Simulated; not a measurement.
The relaxed structure here is a generated cell of Ti: the first start was made by a random draw of sites in a space group, and the end was not matched to a known phase here, so it may be hypothetical. Known forms of Ti include space group No. 194.

One stationary structure of Ti. Level of theory: PBE (plane waves to 420 eV, PAW, scalar-relativistic).

```xyz
1
Lattice="-1.7072 1.7072 1.4803 1.7072 -1.7072 1.4803 1.7072 1.7072 -1.4803" Properties=species:S:1:pos:R:3 pbc="T T T"
Ti     0.0000     0.0000     1.4803
```

Task: Determine the symmetry and give the standard cell with its independent sites.

Result: Space group I4/mmm (No. 139); a = b = 3.4144 Å, c = 2.9605 Å, α = β = γ = 90.00°

```json
[
 {"atom": "Ti", "site": "2b", "symmetry": "4/mmm", "x": "0.0000", "y": "0.0000", "z": "0.5000"}
]
```

This is the AFLOW prototype A_tI2_139_a (A_a).

Task: Give the shortest distances between elements (the closest pairs, up to four, under 3.6 Å).

Result: Ti–Ti 2.83 Å.

```yaml
volume_per_atom: 17.26 Å³
band_gap: zero (metallic)
Density of states at the Fermi level: about 2.0 states/eV/atom (0.05 eV Fermi–Dirac broadening, 21×21×21 k-mesh)
```

No spin polarisation in the result.

The run could not lose the symmetry of its start: the end is stationary, and may be a saddle point rather than a minimum.
